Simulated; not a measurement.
Task: Monolayer NbGe2P4 (MA2Z4 (prismatic core, outer Z over the empty site)-type, P-6m2 in the vacuum cell, 7 atoms) is relaxed with plane-wave PAW PBE. What in-plane lattice and thickness result?

Result: a = 3.620 Å; 9.66 Å between the outermost nuclei.

Electronic character: metallic. Work function: 5.42 eV. Gap with spin–orbit coupling: none.

The layer was typed in or built on a layer type; whether it exists free-standing was not checked. Symmetry was held in the PBE relaxation; its stability against distortions is not shown here. The workflow began spin-polarised and lost its moments. The cell computed holds one magnetic atom, so no antiferromagnetic order was within reach. Scalar-relativistic: spin–orbit coupling is off unless named, which matters more the heavier the elements.

Potentials: the later of the program's two PAW sets.
